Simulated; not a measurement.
BeSe (wurtzite, P6_3mc) under volume change, PBEsol in a plane-wave PAW code, shape and atoms relaxed at each volume.

| V (Å³/atom) | E − E(relaxed) (meV/atom) | P (GPa) | gap on the k-mesh (eV) |
|---|---|---|---|
| 15.357 | 39.4 | 8.97 | 2.71 |
| 15.863 | 16.6 | 5.53 | 2.85 |
| 16.369 | 3.9 | 2.56 | 2.98 |
| 16.875 | 0.0 | 0.00 | 3.09 |
| 17.382 | [?] | [?] | [?] |
| 17.888 | [?] | [?] | [?] |
| 18.394 | 29.4 | -5.77 | 3.23 |

**Question.** Complete the blanks.

**Answer.** 
- 17.382, E − E(relaxed) (meV/atom): 3.6
- 17.382, P (GPa): -2.21
- 17.382, gap on the k-mesh (eV): 3.18
- 17.888, E − E(relaxed) (meV/atom): 13.7
- 17.888, P (GPa): -4.12
- 17.888, gap on the k-mesh (eV): 3.22

**Question.** What does a third-order Birch–Murnaghan fit give for V₀, B₀ and B′?

**Answer.** V₀ = 16.88 Å³/atom, B₀ = 79.2 GPa, B′ = 3.9.

**Question.** How does the gap respond to pressure on average over the whole range of volumes, taking it as linear in ln V and using B₀?

**Answer.** dE_g/d ln V ≈ 2.9 eV, so dE_g/dP = −(dE_g/d ln V)/B₀ ≈ -36 meV/GPa (for the gap sampled on this mesh). The response isn't constant: the gap changes faster under compression and levels off under expansion, so the slope at equilibrium is somewhat steeper than this average.

The start of the workflow was typed in or built on a structure type; neither database checked (COD, Materials Project) lists it. COD files the formula under space group No. 216, so this cell is another polymorph or a model. Whether it is the stable phase at ambient conditions was not checked. The PBEsol relaxation kept the symmetry of its start; of distortions, only those at the zone centre were tested. Scalar-relativistic: spin–orbit coupling is off unless named, which matters more the heavier the elements.

Potentials: the earlier of the program's two PAW sets. The files were generated under PBE; for other functionals the program regenerates the frozen cores, and for LDA and PBEsol the local potential too.
